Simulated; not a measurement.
**K-41 NMR of the central transition in K₃NaS₂O₈**

Cell: a Materials Project structure (computed, not necessarily an observed phase) whose atoms were relaxed with PBE, the cell held.

Space group P-3m1 (No. 164); a = 5.7654, c = 7.4123 Å, γ = 120.00°.

| site | Wyckoff | site symmetry | x | y | z |
| --- | --- | --- | --- | --- | --- |
| K1 | 2d | 3m. | 0.3333 | 0.6667 | 0.1795 |
| K2 | 1b | -3m. | 0.0000 | 0.0000 | 0.5000 |
| Na | 1a | -3m. | 0.0000 | 0.0000 | 0.0000 |
| S | 2d | 3m. | 0.6667 | 0.3333 | 0.2669 |
| O7 | 6i | .m. | 0.1920 | 0.8080 | 0.8043 |
| O13 | 2d | 3m. | 0.6667 | 0.3333 | 0.4661 |

One atom of each set is listed.

All values are calculated (DFT, LDA, plane waves and PAW, scalar-relativistic, 420 eV cutoff, Γ-centred 5×5×3 k-points, Fermi–Dirac smearing 0.02 eV), not measured.

K-41 has I = 3/2 and Q = 73.40 mb (Pyykkö 2018); at 7.05 T its Larmor frequency is ν₀ = 7.7 MHz. Only the quadrupole interaction is simulated: positions count from each site's isotropic chemical shift, and shift anisotropy, dipolar and J coupling are left out, though they dominate static lines narrower than about 10 kHz.

Simulated pattern of one K site (static powder, Gaussian broadening 0.1 kHz):

offset (kHz), height and a bar:
```
   -2.384          0 
   -2.286          2 #
   -2.188         66 ####################
   -2.090        100 ##############################
   -1.992         62 ###################
   -1.894         49 ###############
   -1.796         42 #############
   -1.698         37 ###########
   -1.600         35 ##########
   -1.502         32 ##########
   -1.404         30 #########
   -1.306         29 #########
   -1.208         28 ########
   -1.110         27 ########
   -1.012         26 ########
   -0.914         26 ########
   -0.816         25 ########
   -0.718         25 #######
   -0.620         24 #######
   -0.522         25 #######
   -0.424         24 #######
   -0.326         24 #######
   -0.228         24 #######
   -0.130         24 #######
   -0.032         23 #######
    0.066         19 ######
    0.164         19 ######
    0.262         20 ######
    0.360         21 ######
    0.458         21 ######
    0.556         23 #######
    0.654         24 #######
    0.752         27 ########
    0.850         30 #########
    0.948         34 ##########
    1.046         44 #############
    1.144         71 #####################
    1.242         47 ##############
    1.340          2 
    1.438          0
```

(1) Which |C_Q| and η does the pattern imply?

Results:

(1) The pattern spans 3.38 kHz before broadening and its centre of gravity is at -0.649 kHz, which fixes P_Q; the places of the horns and steps fix η. That gives P_Q = 0.447 MHz, |C_Q| = 0.447 MHz and η = 0.00, the values that the calculation gives site K1 (10 O at 2.63–3.12 Å). The other sites have |C_Q| = 1.46 MHz. The sign of C_Q can't be read from the pattern.

An axis of threefold or higher order runs through K1, so V_zz lies along it and η is zero.

At this cell the LDA pressure is -6 GPa, so with LDA the cell would shrink if it were relaxed. The largest force is 0.7 eV/Å, so the atoms aren't at the calculated equilibrium and relaxing them would move these values.

The run took 8.5 s of wall time (8.5 s of CPU time) and 0.54 GiB at its peak, on 1 thread of Intel Xeon 6975P-C (Granite Rapids) (x86_64; 48 cores open to the job, memory cap 2.5 GiB, no GPU), a shared host with a load of 0.7 a core.
